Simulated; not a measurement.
According to PBE in a plane-wave PAW code, Zr in the bcc (W type) structure (Im-3m) relaxes to a = 3.574 Å.

Electronic character: metallic (no gap).

An equation-of-state fit gives a bulk modulus of 877 kbar. The relaxed-ion elastic constants in GPa are C11 = 80.0, C12 = 91.6, C44 = 31.2.

This is a known high-temperature phase of the composition, computed here at zero pressure and temperature. Symmetry was held in the PBE relaxation. At this level the phase is mechanically unstable. No spin polarisation was allowed. As this level gives no gap, shear constants depend on the k-mesh and smearing (Fermi–Dirac, 0.1 eV here). Spin–orbit coupling is left out wherever it is not named.

Potentials: the later of the program's two PAW sets.
